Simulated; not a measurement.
AcSe (NiAs-type structure)

Method: LDA, scalar-relativistic; no spin polarisation; PAW, 600 eV, Γ-centred 10×10×4 mesh, 0.05 eV Gaussian smearing. The datasets are the program's generated set soft_2.

```
CELL_PARAMETERS angstrom
4.20281 0.00000 0.00000
-2.10140 3.63974 0.00000
0.00000 0.00000 7.92164
ATOMIC_POSITIONS crystal
Ac 0.00000 0.00000 0.00000
Ac 0.00000 0.00000 0.50000
Se 0.33333 0.66667 0.25000
Se 0.66667 0.33333 0.75000
```

The cell came from substitution into a structure type; whether the compound takes it is for experiment to say.

Q: Which orbitals carry the states at the Fermi level, and how many states are there?

A: Within 0.1 eV of it: Ac 6d 79 %, Ac 5f 9 % (shares among the projected shells). The density of states at the Fermi level is about 2.8 states/eV per cell, averaged over 0.3 eV.

Density of states (tetrahedra, averaged over 0.5 eV; states/eV per cell of 4 atoms; energy in eV from the Fermi level; projections on Löwdin-orthogonalised atomic orbitals, summed over sites):

| E | total | Ac 5f | Ac 6d | Se 4p | Ac 7s | Se 4s |
| --- | --- | --- | --- | --- | --- | --- |
| -5.60 | 0.7 | 0.0 | 0.2 | 0.4 | 0.1 | 0.0 |
| -5.10 | 3.5 | 0.1 | 0.7 | 2.1 | 0.4 | 0.0 |
| -4.60 | 4.5 | 0.2 | 1.1 | 2.8 | 0.3 | 0.0 |
| -4.10 | 5.2 | 0.2 | 1.1 | 3.5 | 0.1 | 0.0 |
| -3.60 | 6.1 | 0.3 | 0.9 | 4.5 | 0.1 | 0.0 |
| -3.10 | 4.0 | 0.3 | 0.3 | 3.2 | 0.0 | 0.0 |
| -2.60 | 0.0 | 0.0 | 0.0 | 0.0 | 0.0 | 0.0 |
| -2.10 | 0.0 | 0.0 | 0.0 | 0.0 | 0.0 | 0.0 |
| -1.60 | 0.0 | 0.0 | 0.0 | 0.0 | 0.0 | 0.0 |
| -1.10 | 0.9 | 0.0 | 0.8 | 0.0 | 0.0 | 0.0 |
| -0.60 | 1.6 | 0.1 | 1.4 | 0.1 | 0.0 | 0.0 |
| -0.10 | 2.4 | 0.2 | 1.9 | 0.2 | 0.1 | 0.0 |
| 0.40 | 3.0 | 0.4 | 2.2 | 0.2 | 0.1 | 0.0 |
| 0.90 | 3.2 | 0.4 | 2.3 | 0.2 | 0.1 | 0.1 |
| 1.40 | 3.4 | 0.6 | 2.1 | 0.2 | 0.3 | 0.1 |
| 1.90 | 3.9 | 1.0 | 2.0 | 0.2 | 0.4 | 0.1 |
| 2.40 | 4.6 | 1.4 | 2.0 | 0.2 | 0.4 | 0.2 |
| 2.90 | 6.5 | 2.9 | 2.3 | 0.3 | 0.4 | 0.1 |
| 3.40 | 6.1 | 3.6 | 1.6 | 0.2 | 0.2 | 0.1 |
| 3.90 | 7.7 | 4.6 | 2.1 | 0.4 | 0.1 | 0.2 |
| 4.40 | 9.7 | 6.7 | 2.0 | 0.4 | 0.1 | 0.2 |
| 4.90 | 16.2 | 12.7 | 2.2 | 0.4 | 0.3 | 0.3 |

A formal count (Ac³⁺, Se²⁻) leaves 1 electron a formula unit beyond the anions' closed shells. It goes into the bands above the anion p states, which fits the metal found.

For elements this heavy, spin–orbit coupling would shift levels and gaps; it isn't included here.

The LDA single point behind this (4 atoms in its input) took 64 s of wall time on 4 threads of Arm Neoverse N1, with a peak memory of 1.3 GiB. The command was `dft run input.yaml --threads 4 --pin off --max-ram 4096MiB --backend cpu --events-out ev --progress --plain --runs-dir out`. The host was shared, and the program was a development build.
